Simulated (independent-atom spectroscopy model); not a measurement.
## X-ray reflectivity of LiNbO₃ / ZnO / Si

Calculated: specular X-ray reflectivity by Parratt recursion with Névot-Croce roughness and Henke factors; no beam divergence or background; θ is the grazing angle of incidence, not 2θ. Photon energy 6930.3 eV; layers from the top.

```
 layer  density (g/cm³)  thickness (nm)  roughness of its top (nm)
LiNbO₃             4.34            11.3                       0.25
   ZnO             4.98            11.4                       0.69
    Si             2.33       substrate                       0.44
```

(θ (°), log₁₀ R): (0.100, -0.01), (0.150, -0.02), (0.200, -0.03), (0.250, -0.05), (0.300, -0.08), (0.350, -0.24), (0.400, -1.54), (0.450, -1.20), (0.500, -1.27), (0.550, -2.06), (0.600, -2.13), (0.650, -1.89), (0.700, -2.20), (0.750, -3.25), (0.800, -2.70), (0.850, -2.42), (0.900, -2.62), (0.950, -3.27), (1.000, -3.19), (1.050, -2.88), (1.100, -3.00), (1.150, -3.62), (1.200, -3.86), (1.250, -3.31), (1.300, -3.26), (1.350, -3.61), (1.400, -4.12), (1.450, -3.73), (1.500, -3.56), (1.550, -3.78), (1.600, -4.41), (1.650, -4.25), (1.700, -3.88), (1.750, -3.91), (1.800, -4.29), (1.850, -4.60), (1.900, -4.23), (1.950, -4.12), (2.000, -4.36), (2.050, -4.88)

The reflectivity stays below one half from 0.4° on. Away from its ends the grid shows 8 minima deeper than 0.02 in log₁₀ R, and log₁₀ R is -4.9 at 2.05°.
